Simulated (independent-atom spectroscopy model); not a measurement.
Simulated ion backscattering from a thin film (Rutherford cross sections with L'Ecuyer screening, mean atomic weights, no energy loss or resonances); ideal resolution, and atoms about as light as the ion give no peak. Conditions: 2 MeV ⁴He ions, scattering angle 120°.

Question: Which composition gives this spectrum?

```csv
energy (keV),relative intensity
1695,33.8
1780,100.0
1846,31.5
```

In this model the signal per atom, relative to the largest, is 0.268 for the peak at 1695, 0.529 for the peak at 1780, 1.00 for the peak at 1846.

A. Sm₂Ge₂Rh
B. Sm₃Ge₂Rh₂
C. SmGe₄Rh₆
D. SmGeRh

Answer: C. Assignments: 1695 Ge, 1780 Rh, 1846 Sm. Intensity over signal per atom gives Ge 33.8/0.268 ≈ 130, Rh 100.0/0.529 ≈ 190, Sm 31.5/1.00 ≈ 32, in the ratio 4 : 6 : 1.
